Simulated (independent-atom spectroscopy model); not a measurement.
# Electron backscattering and penetration of MgTi₂P₂O₁₀

Material: MgTi₂P₂O₁₀, density 3.163 g/cm³ (from a DFT-relaxed cell). Monte Carlo simulation with 6000 electron tracks, free-atom Dirac elastic cross sections and the Joy-Luo stopping power; no straggling, secondaries or channelling.

Input settings:

```yaml
task: "sem"
elements: ["Mg", "Ti", "P", "O"]
counts: [1, 2, 2, 10]
density: 3.163   # g/cm^3
beam_energy: [15, 30, 50]   # keV
tilt: 30   # deg
```

Beam tilt 30° from the normal.

```
beam (keV)  backscatter coefficient  mean exit energy / beam energy  depth holding 99 % of tracks (nm)  median deposition depth (nm)  radius holding 90 % of exits (nm)
        15                     0.20                            0.63                               1600                           570                               1100
        30                     0.20                            0.63                               5400                          1900                               3600
        50                     0.19                            0.60                              13000                          4600                               9200
```

Run: 2.8 s of CPU time on 1 thread of Intel(R) Xeon(R) Processor @ 2.60GHz (shared host), peak memory 0.87 GiB.
